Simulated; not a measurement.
MnN$_{4}$Si$_{2}$:
```
CELL_PARAMETERS angstrom
      2.91306     0.00000     0.00000
      0.00000     5.02386     0.00000
      0.00000     0.00000    40.00000
ATOMIC_POSITIONS crystal
  N  0.50000 0.16980 0.58300
  Si 0.00000 0.33601 0.57011
  N  0.00000 0.33396 0.52645
  Mn 0.00000 0.00000 0.50000
  N  0.50000 0.16604 0.47355
  Si 0.50000 0.16399 0.42989
  N  0.00000 0.33020 0.41700
  N  0.00000 0.66980 0.58300
  Si 0.50000 0.83601 0.57011
  N  0.50000 0.83396 0.52645
  Mn 0.50000 0.50000 0.50000
  N  0.00000 0.66604 0.47355
  Si 0.00000 0.66399 0.42989
  N  0.50000 0.83020 0.41700
```
The run is spin-polarised; directions of the spins, atom by atom: 0 0 0 ↑ 0 0 0 0 0 0 ↓ 0 0 0.
Free-standing layer in the xy plane with vacuum along z and no interaction between images.

Relaxed with PBE.

All from the unnamed program at the PBE level (PAW), unless another level is named. Give the hole effective mass, in the valley off the standard path, at k = (0.172, 0.219, 0.000).

1.5 along x, 1.1 along y (mₑ).

Give the electron effective mass, in the valley at Y.

0.22 along x, 17 along y (mₑ).

What about the band gap?

0.75 eV (indirect).

Give the electron affinity (Kohn–Sham).

5.15 eV.

Space group C2/m (MA2Z4 (octahedral core, outer Z over the far inner Z)-type). The layer was typed in or built on a layer type; whether it exists free-standing was not checked. Symmetry was held in the PBE relaxation, as lowered by the spin order; its stability against distortions is not shown here. The final state is antiferromagnetic, chosen from 3 collinear starts compared on coarse meshes (ties went to the first, and starts can fall back to one state), not a proven ground state. No Hubbard U is applied. Point labels and valley counts follow the cell and symmetry of the run, lower than the named group.

Potentials: the later of the program's two PAW sets.
